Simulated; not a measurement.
Starting cell, Sc₃InN (anti-perovskite):

```
CELL_PARAMETERS angstrom
      4.41593     0.00000     0.00000
      0.00000     4.41593     0.00000
      0.00000     0.00000     4.41593
ATOMIC_POSITIONS crystal
  Sc 0.50000 0.50000 0.00000
  Sc 0.00000 0.50000 0.50000
  Sc 0.50000 0.00000 0.50000
  In 0.00000 0.00000 0.00000
  N  0.50000 0.50000 0.50000
```

In each cell atom 5 (N, nearest neighbour Sc at 2.208 Å; its periodic images, 4.4 Å or more away, move with it) moves by s·(-1.000, 0.000, 0.000) (towards the nearest neighbour), the rest being held.

The numbers are results of PBEsol (plane waves to 420 eV, PAW, scalar-relativistic), not measurements. k mesh 9×9×9 (Γ-centred), Fermi-Dirac smearing 0.05 eV. Energies are smeared free energies. Left out: 2 of 11 points, with atoms too close for the PAW data. With partly filled bands, energies and forces of such displacements shift with the k mesh and the smearing. Sc3InN is run without spin polarisation. Sc3InN was relaxed with its symmetry unable to fall. ΔE is measured from the undisplaced structure. The last digit holds for this mesh only.

| s (Å) | ΔE (meV/cell) |
|---|---|
| -0.352 | 762.8 |
| -0.264 | withheld |
| -0.176 | 172.6 |
| -0.088 | 42.1 |
| 0.000 | 0.0 |
| 0.088 | 42.1 |
| 0.176 | 172.6 |
| 0.264 | withheld |
| 0.352 | 762.8 |

Q: Fit an even polynomial form (powers 2, 4) to the given rows and predict ΔE at s = 0.264.

A: Least squares on the 7 given rows: ΔE = (5378)·s² + (6280)·s⁴, in meV/cell with s in Å; root-mean-square residual 0.04 meV/cell. At 0.264 the fit gives 405.3 meV/cell; the calculation gives 404.8 meV/cell, so the interpolation is off by 0.5 (+0.1 %). The quadratic term alone would give 374.8 meV/cell.

(A displaced cell: forces are minus the slopes of the energy, force constants its curvatures, and phonons follow from these.)
